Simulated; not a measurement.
Relaxed HgSe (zinc blende):

```xyz
2
Lattice="0.0000 3.0667 3.0667 3.0667 0.0000 3.0667 3.0667 3.0667 0.0000" Properties=species:S:1:pos:R:3 pbc="T T T"
Se     1.5333     1.5333     1.5333
Hg     0.0000     0.0000     0.0000
```

Two-dimensional scan of atom 2 (Hg, nearest neighbour Se at 2.656 Å; its periodic images, 4.3 Å or more away, move with it): u runs along (1.000, 0.000, 0.000), v along (0.000, 1.000, 0.000) (Cartesian). Cell and other atoms are fixed.

The numbers are results of PBEsol (plane waves to 420 eV, PAW, scalar-relativistic), not measurements. k mesh 8×8×8 (Γ-centred), Fermi-Dirac smearing 0.05 eV. Energies are smeared free energies. Points where atoms come too close for the PAW data are left out (x in tables, blank in figures). With partly filled bands, energies and forces of such displacements shift with the k mesh and the smearing. Fu and Fv are the components of the force on the atom. At this level the bands of HgSe touch or barely overlap. HgSe was relaxed with its symmetry unable to fall. Spin-orbit coupling is left out, though Hg is heavy. The zero of ΔE is the undisplaced structure. Axes are in Å.

ΔE (eV/cell), with u across and v down:

```csv
v \ u,-0.880,-0.440,0.000,0.440,0.880
-0.880,x,2.723,1.157,2.723,x
-0.440,2.723,0.978,0.293,0.978,2.723
0.000,1.157,0.293,0.000,0.293,1.157
0.440,2.723,0.978,0.293,0.978,2.723
0.880,x,2.723,1.157,2.723,x
```

Fu (eV/Å), with u across and v down:

| v \ u | -0.880 | -0.440 | 0.000 | 0.440 | 0.880 |
|---|---|---|---|---|---|
| -0.880 | x | 7.11 | 0.00 | -7.11 | x |
| -0.440 | 4.75 | 2.96 | 0.00 | -2.96 | -4.75 |
| 0.000 | 2.62 | 1.29 | 0.00 | -1.29 | -2.62 |
| 0.440 | 4.75 | 2.96 | 0.00 | -2.96 | -4.75 |
| 0.880 | x | 7.11 | 0.00 | -7.11 | x |

Derived quantities:

```
Item                                                     Result
------------------------  -------------------------------------
Lowest place on the grid  u = 0.000 Å, v = 0.000 Å (0 meV/cell)
```

(For displaced atoms, the force is minus the slope of the energy, and its curvature is a force constant, which sets phonon frequencies.)
